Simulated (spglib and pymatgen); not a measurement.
GdScO$_{3}$ in Pnma

Space group Pnma (No. 62); a = 5.7568 Å, b = 7.9626 Å, c = 5.4903 Å, α = β = γ = 90.00°

| atom | site | symmetry | x | y | z |
|---|---|---|---|---|---|
| Gd | 4c | .m. | 0.4397 | 0.2500 | 0.4811 |
| Sc | 4b | -1 | 0.0000 | 0.0000 | 0.5000 |
| O | 8d | 1 | 0.1961 | 0.0650 | 0.1936 |
| O | 4c | .m. | 0.0517 | 0.2500 | 0.6237 |

### Question
What layers does a cut along (100) meet, and what is the surface unit cell?

### Answer
Surface mesh 5.490 Å × 7.963 Å, angle 90.0°, area 43.72 Å². The stacking repeats (up to a lateral shift) every 5.757 Å. Layers (atoms within 0.1 Å grouped), per mesh:

```tsv
layer	height (Å)	atoms	formal charge	gap to next (Å)
1	0.02	Gd O	+1	0.32
2	0.35	Sc2	+6	0.32
3	0.67	O Gd	+1	0.81
4	1.48	O2	-4	0.62
5	2.10	O2	-4	0.81
6	2.90	Gd O	+1	0.32
7	3.23	Sc2	+6	0.32
8	3.55	O Gd	+1	0.81
9	4.35	O2	-4	0.62
10	4.97	O2	-4	0.81
```

With formal charges Gd +3, Sc +3, O -2: the layers are charged, but a repeat unit that starts at layer 5 has no dipole, Tasker type II (non-polar for that cut).

Structure: Materials Project mp-5690, relaxed with DFT. Analysis: spglib and pymatgen, 0.01 Å.
